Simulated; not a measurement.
Input file for the program:

Input:
```yaml
crystal:
  lattice:
    - [2.5699377573, 1.483754256, 4.5903758286]
    - [-2.5699377573, 1.483754256, 4.5903758286]
    - [0.0, -2.9675085119, 4.5903758286]
  atoms:
    - { symbol: Li, position: [0.2947712179, 0.2947712179, 0.2947712179] }
    - { symbol: Li, position: [0.7947712179, 0.7947712179, 0.7947712179] }
    - { symbol: Ta, position: [0.0116414357, 0.0116414357, 0.0116414357] }
    - { symbol: Ta, position: [0.5116414357, 0.5116414357, 0.5116414357] }
    - { symbol: O, position: [0.7373761153, 0.1295442734, 0.3769569577] }
    - { symbol: O, position: [0.3769569577, 0.7373761153, 0.1295442734] }
    - { symbol: O, position: [0.1295442734, 0.3769569577, 0.7373761153] }
    - { symbol: O, position: [0.8769569577, 0.6295442734, 0.2373761153] }
    - { symbol: O, position: [0.2373761153, 0.8769569577, 0.6295442734] }
    - { symbol: O, position: [0.6295442734, 0.2373761153, 0.8769569577] }
kpoints:
  mp_grid: { grid: [7, 7, 7] }
basis: { xc_grid: 2 }
hamiltonian:
  xc: pbesol
  pseudopotentials: { kind: paw }
scf:
  occupations: { method: gaussian, width: 0.01 }
relax:
  f_tol: 0.002
  max_steps: 60
  cell: { stress_tol: 0.03 }
output: { eigenvalues: true }
```

Output (shortened):

```
Pseudopotential: Li, paw, valence charge 3
Pseudopotential: Ta, paw, valence charge 13
Pseudopotential: O, paw, valence charge 6
Functional definition: PBEsol
Crystal: 10 atoms, lattice volume = 105.023 Å³
Basis set: ecut = 420 eV, 2079 PW (Γ), exchange–correlation on 80×80×80 points (8 copies of the dense FFT grid, shifted against one another)
Bands: 44, of which v1, the nominal top of the filled ones, is band 34 counted from 1 (33 counted from 0)
Symmetry: 6 space group operations
Space group: R3c (ITA 161), of the structure as read, at distance tolerance 4.7e-5 Å
k-points: 44 of 343 (time reversal used)
SCF iter   1: F=—  HF=-23396.407821 eV  |F-HF|=—  |Δ(HF+E_count)|=         —  Δρ=1.80e-2  dr2=2.96e-1  ethr=1.77e-3  ⟨swp⟩=6.5  Hψ=8189  notcnv=0  defer=3
preconditioner: auto → Resta (q_TF=auto, 2.538 Å⁻¹)
SCF iter   2: F=—  HF=-23396.340221 eV  |F-HF|=—  |Δ(HF+E_count)|=   6.76e-2  Δρ=4.32e-3  dr2=1.28e-2  ethr=4.35e-4  ⟨swp⟩=2.1  Hψ=3347  notcnv=0  defer=168
SCF iter   3: F=—  HF=-23396.337426 eV  |F-HF|=—  |Δ(HF+E_count)|=   2.80e-3  Δρ=1.24e-3  dr2=9.72e-4  ethr=1.89e-5  ⟨swp⟩=2.0  Hψ=2978  notcnv=0  defer=168
SCF iter   4: F=—  HF=-23396.337526 eV  |F-HF|=—  |Δ(HF+E_count)|=   1.00e-4  Δρ=2.04e-4  dr2=4.34e-5  ethr=1.43e-6  ⟨swp⟩=2.0  Hψ=3448  notcnv=0  defer=168
SCF iter   5: F=—  HF=-23396.337540 eV  |F-HF|=—  |Δ(HF+E_count)|=   1.40e-5  Δρ=3.84e-5  dr2=2.12e-6  ethr=6.38e-8  ⟨swp⟩=3.0  Hψ=3733  notcnv=0  defer=168
SCF iter   6: F=—  HF=-23396.337540 eV  |F-HF|=—  |Δ(HF+E_count)|=   3.73e-7  Δρ=1.57e-5  dr2=3.18e-7  ethr=3.12e-9  ⟨swp⟩=3.0  Hψ=3453  notcnv=0  defer=168
SCF iter   7: F=-23396.337540 eV  HF=-23396.337540 eV  |F-HF|=4.95e-10  |Δ(HF+E_count)|=   1.35e-7  Δρ=2.42e-6  dr2=7.21e-9  ethr=1.47e-10  ⟨swp⟩=11.0  Hψ=7848  notcnv=0
SCF 1 converged in 7 iterations: F = -23396.337540 eV  dr2 = 7.21e-9
relax step   1: F+E_penalty+E_count = -23396.33754037 eV  Δ(F+E_penalty+E_count) = +0.000e0 eV  max|allowed force component| = 1.562e-3 eV/Å  Δτ_max = 0.0000 Å  P = -0.004 GPa  Ω = 105.023 Å³  (7 SCF iters, dr2 threshold 1.00e-7 eV, accepted)
Crystal: 10 atoms, lattice volume = 105.023 Å³
iter 1 solved again at ethr=1.51e-8 eV; its pass at ethr=3.10e-3 eV (dr2=1.02e-5 eV) is discarded
SCF iter   1: F=—  HF=-23396.337536 eV  |F-HF|=—  |Δ(HF+E_count)|=         —  Δρ=2.41e-6  dr2=7.23e-9  ethr=1.51e-8  ⟨swp⟩=3.9  Hψ=14177  notcnv=0
preconditioner: auto → Resta (q_TF=auto, 2.538 Å⁻¹)
SCF iter   2: F=—  HF=-23396.337540 eV  |F-HF|=—  |Δ(HF+E_count)|=   4.04e-6  Δρ=1.33e-6  dr2=2.35e-9  ethr=1.06e-11  ⟨swp⟩=3.0  Hψ=3791  notcnv=0
SCF iter   3: F=—  HF=-23396.337540 eV  |F-HF|=—  |Δ(HF+E_count)|=   1.56e-9  Δρ=7.31e-7  dr2=7.42e-10  ethr=3.45e-12  ⟨swp⟩=2.4  Hψ=3008  notcnv=0
SCF iter   4: F=—  HF=-23396.337540 eV  |F-HF|=—  |Δ(HF+E_count)|=  3.38e-10  Δρ=3.13e-7  dr2=9.84e-11  ethr=1.09e-12  ⟨swp⟩=2.0  Hψ=2728  notcnv=0
SCF iter   5: F=-23396.337540 eV  HF=-23396.337540 eV  |F-HF|=3.64e-12  |Δ(HF+E_count)|=  1.82e-11  Δρ=7.03e-8  dr2=4.68e-12  ethr=1.00e-12  ⟨swp⟩=4.5  Hψ=6120  notcnv=0
SCF 2 converged in 5 iterations: F = -23396.337540 eV  dr2 = 4.68e-12
relax step   2: F+E_penalty+E_count = -23396.33754038 eV  Δ(F+E_penalty+E_count) = -2.310e-9 eV  max|allowed force component| = 1.589e-3 eV/Å  Δτ_max = 0.0000 Å  P = -0.004 GPa  Ω = 105.023 Å³  stress off target by 7.00e-3 GPa  SCF on the basis re-selected at …
basis re-selected at this cell: Δ(F+E_penalty+E_count) = -2.310e-9 eV, ΔP = +0.000 GPa vs the last step
the relaxation is at rest under the 6 symmetry operations that the run kept from its start: a minimum is not shown …
SCF converged after 5 iterations
Stability not checked: this state was not tested for a lower state beside it, because too few of the mixer's solves of this state at the end of the SCF gave a …
Free energy (F): -23396.337540 eV
Harris-Foulkes:  -23396.337540 eV  (|F-HF|=3.64e-12)
Internal energy: -23396.337540 eV  (E = F + TS)
E sigma→0 (E₀):  -23396.337540 eV
Fermi energy:    9.544588 eV
--- Per-component energies (eV) ---
  E_band       = -589.529411
  E_kinetic    = 1821.801605
  E_local      = -3971.712875  (includes V_loc(G=0)·N_el)
  E_nonlocal   = 257.768095
  E_hartree    = 1383.555994
  E_xc         = -891.721118
  E_vxc        = -995.246713  (∫ρ·V_xc dr)
  E_paw        = -17499.555085  (= ΣΔE_a)
  E_vpaw       = -469.266708  (= ΣTr[D̂ρ^β])
  E_aug_tail   = 0.015096  (compensation charges beyond the density's cutoff)
  E_ewald      = -4497.128274
  E_core_change = 0.639020  (= ΣΔE_core)
  E_smearing   =  0.000000  (= −TS)
  E_closure    =  0.000000  (closes the sum)
  Σ components = -23396.337540   (vs F -23396.337540, Δ=0.00e0)
  [band-id]    e_kinetic+e_local+e_nonlocal+2·e_hartree+e_vxc+e_vpaw+e_augmentation_tail = -589.529511   (vs E_band -589.529411, Δ=-9.94e-5)
--- Forces (eV/Å), atoms counted from 1 ---
  atom   1  Li     0.00000000     0.00000000     0.00025252
  atom   2  Li     0.00000000     0.00000000     0.00025252
  atom   3  Ta     0.00000000     0.00000000    -0.00158879
  atom   4  Ta     0.00000000     0.00000000    -0.00158879
  atom   5  O      0.00108062     0.00028097     0.00044539
  atom   6  O     -0.00078363     0.00079536     0.00044539
  atom   7  O     -0.00029699    -0.00107633     0.00044539
  atom   8  O      0.00029699    -0.00107633     0.00044539
  atom   9  O      0.00078363     0.00079536     0.00044539
  atom  10  O     -0.00108062     0.00028097     0.00044539
  max |Σ_I F_I| component: 2.05e-7 eV/Å
--- Stress (GPa, compression-positive) ---
       -0.007000       0.000000       0.000000
        0.000000      -0.007000       0.000000
        0.000000       0.000000       0.002631
  P = ⅓ Tr σ = -0.0038 GPa (-0.038 kbar)
--- Band table (eV; the first three rows and the last of 44) ---
  k-point 0: bands = ["-59.1671", "-59.1625", "-34.2628", "-34.2596", "-25.8661", "-25.8661", "-25.8363", "-25.7482", "-25.7482", "-25.6969", "-9.7083", "-8.7955", "-8.7955", "-7.7791", "-7.6217", "-7.6217", "2.8505", "2.9164", "2.9164", "3.2679", "3.2679", …
  k-point 1: bands = ["-59.1669", "-59.1627", "-34.2627", "-34.2598", "-25.8611", "-25.8605", "-25.8292", "-25.7546", "-25.7543", "-25.7038", "-9.6188", "-8.7498", "-8.7468", "-7.8464", "-7.7220", "-7.6917", "2.8840", "3.0088", "3.0711", "3.3306", "3.4152", …
  k-point 2: bands = ["-59.1663", "-59.1634", "-34.2623", "-34.2602", "-25.8464", "-25.8447", "-25.8097", "-25.7725", "-25.7711", "-25.7231", "-9.3635", "-8.6225", "-8.6090", "-8.0880", "-7.9346", "-7.8774", "3.0744", "3.2356", "3.3722", "3.6088", "3.8345", …
  k-point 43: bands = ["-59.1650", "-59.1647", "-34.2614", "-34.2612", "-25.8433", "-25.8241", "-25.8060", "-25.7920", "-25.7601", "-25.7430", "-8.9481", "-8.8200", "-8.3349", "-8.2980", "-8.1733", "-8.0241", "3.2867", "3.6283", "3.7476", "4.0466", "4.1317", …
--- Relaxed structure (1 steps of the walk, 1 accepted, 1 SCFs on fresh bases) ---
  F+E_penalty+E_count = -23396.33754038 eV   max|allowed force component| = 1.589e-3 eV/Å   (the final SCF, on the basis selected at the relaxed cell)
  cell:  # Å, volume = 105.0229 Å³
    - [2.5699377572904116, 1.483754255988869, 4.590375828594613]
    - [-2.5699377572904116, 1.483754255988869, 4.590375828594613]
    - [0.0, -2.9675085119277385, 4.5903758286107745]
  atoms:
    - { symbol: Li, position: [0.2947712179, 0.2947712179, 0.29477121790000005] }
    - { symbol: Li, position: [0.7947712179, 0.7947712179, 0.7947712179] }
    - { symbol: Ta, position: [0.0116414357, 0.0116414357, 0.0116414357] }
    - { symbol: Ta, position: [0.5116414357000001, 0.5116414357000001, 0.5116414357] }
    - { symbol: O, position: [0.7373761153, 0.1295442733999999, 0.37695695770000004] }
    - { symbol: O, position: [0.37695695770000004, 0.7373761153, 0.12954427340000008] }
    - { symbol: O, position: [0.1295442733999999, 0.37695695769999993, 0.7373761153] }
    - { symbol: O, position: [0.8769569577, 0.6295442733999999, 0.23737611529999997] }
    - { symbol: O, position: [0.23737611529999986, 0.8769569577, 0.6295442733999999] }
    - { symbol: O, position: [0.6295442734, 0.2373761152999999, 0.8769569577] }
```

Cost: about 30 core-seconds (a rough figure) on shared cores.

The PBEsol relaxation kept the symmetry of its start. The run is not spin-polarised. Scalar-relativistic: spin–orbit coupling is off unless named, which matters more the heavier the elements.

Potentials: the later of the program's two PAW sets.

The program is a plane-wave DFT code.
